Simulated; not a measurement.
# NiAs-type PaS

Level of theory: DFT, LDA, scalar-relativistic, collinear spin; plane waves to 420 eV with PAW datasets, 10×10×4 k-mesh, Gaussian smearing of 0.05 eV; PAW files: the program's generated set soft_2.

```cif
data_structure
_symmetry_space_group_name_H-M 'P 1'
_symmetry_Int_Tables_number 1
_cell_length_a 3.4252
_cell_length_b 3.4252
_cell_length_c 7.7689
_cell_angle_alpha 90.000
_cell_angle_beta 90.000
_cell_angle_gamma 120.000
_cell_volume 78.93
loop_
_atom_site_label
_atom_site_type_symbol
_atom_site_fract_x
_atom_site_fract_y
_atom_site_fract_z
_atom_site_occupancy
Pa1 Pa 0.00000 0.00000 0.00000 1
Pa2 Pa 0.00000 0.00000 0.50000 1
S1 S 0.33333 0.66667 0.25000 1
S2 S 0.66667 0.33333 0.75000 1
```

This is a trial structure: such lanthanide and actinide compounds mostly take the rock-salt structure.

Magnetic state: non-magnetic, site spin moments none.

The cell above was scaled in volume, and shape and atoms were relaxed at each volume within its symmetry. Energies are counted from the cell above.

```json
{"V (Å³/atom)": "18.944", "ΔE (meV/atom)": "14.38", "P from the stress (GPa)": "5.94"}
{"V (Å³/atom)": "19.338", "ΔE (meV/atom)": "3.60", "P from the stress (GPa)": "2.90"}
{"V (Å³/atom)": "19.733", "ΔE (meV/atom)": "0.00", "P from the stress (GPa)": "0.13"}
{"V (Å³/atom)": "20.128", "ΔE (meV/atom)": "2.88", "P from the stress (GPa)": "-2.36"}
{"V (Å³/atom)": "20.522", "ΔE (meV/atom)": "11.60", "P from the stress (GPa)": "-4.64"}
```

Question: Do the energies and the pressures agree? Compare −ΔE/ΔV between neighbouring points (1 meV/Å³ = 0.1602 GPa) with the mean of their pressures.

Answer: 
```
interval (Å³/atom)  −ΔE/ΔV (GPa)  mean P (GPa)
    18.94 to 19.34           4.4           4.4
    19.34 to 19.73           1.5           1.5
    19.73 to 20.13          -1.2          -1.1
    20.13 to 20.52          -3.5          -3.5
```
They differ by 0.06 GPa at most.

Question: What do the two routes give for V0, B0 and B0′?

Answer: A third-order Birch–Murnaghan fit of the energies: V0 = 19.75 Å³/atom, B0 = 131 GPa, B0′ = 4.2. A polynomial of P in ln V, with B = −dP/d ln V at P = 0: V0 = 19.75 Å³/atom, B0 = 131 GPa, B0′ = 3.9.

B0·V0 = 130.9 GPa × 19.75 Å³ = 16.14 eV/atom sets the scale: near the minimum ΔE ≈ ½ B0 V0 x², with x = V/V0 − 1, and a pressure of 1.3 GPa squeezes the volume by about 1 %. At the ends of the curve: x = −4.1 % predicts 13.4 meV/atom and the run gives 14.4; x = +3.9 % predicts 12.4 meV/atom and the run gives 11.6. Compression costs more and expansion less than the parabola says, since the crystal stiffens as it shrinks; B0′ measures that.

For elements this heavy, spin–orbit coupling would shift levels and gaps; it isn't included here. The run wasn't fully tested for a lower electronic state. The starting moments died out; a magnetic state reached from other starts isn't excluded. The run is a metal.

Time and hardware: 5 of the runs behind this (inputs of 4 atoms) took 29 to 36 s of wall time each (median 32 s), on 4 threads (processor not recorded). Launch command: `dft run input.yaml --threads 4 --pin off --max-ram 4096MiB --backend cpu --events-out ev --progress --plain --runs-dir out`. The program was a development build.
